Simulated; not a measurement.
Values for one crystal, relaxed and computed with PBEsol in a plane-wave PAW code; other levels are named.

| Property | Value |
|---|---|
| Volume per atom | 12.93 Å³ |
| Electronic character | metallic (no gap) |
| Highest zone-centre frequency | 102.7 meV |
| Pressure derivative B′ | 4.1 |
| Density of states at the Fermi level | 0.21 states/eV per atom (mean over ±0.08 eV) |
| Gap with spin–orbit coupling | none (metallic) |
| Bulk modulus (Birch–Murnaghan fit) | 190 GPa |

Problem. Which of these materials gives this?
A) ReC, P-6m2 (Re on 1a, C on 1f)
B) NbB2, MoSi2 or CaC2 type
C) TiSi, Cmmm (Ti on 2b, Si on 2d)
D) Hf2SiB2, P-6m2 (Hf on 2h, Si on 1a, B on 1b, B on 1f)

Solution. D, Hf2SiB2, P-6m2 (Hf on 2h, Si on 1a, B on 1b, B on 1f)

The start of the workflow was typed in or built on a structure type; neither database checked (COD, Materials Project) lists it. Whether it is the stable phase at ambient conditions was not checked. Symmetry was held in the PBEsol relaxation; its stability against distortions is not shown here. No spin polarisation was allowed. Spin–orbit coupling is left out wherever it is not named.

Potentials: the earlier of the program's two PAW sets. The files were generated under PBE; for other functionals the program regenerates the frozen cores, and for LDA and PBEsol the local potential too.
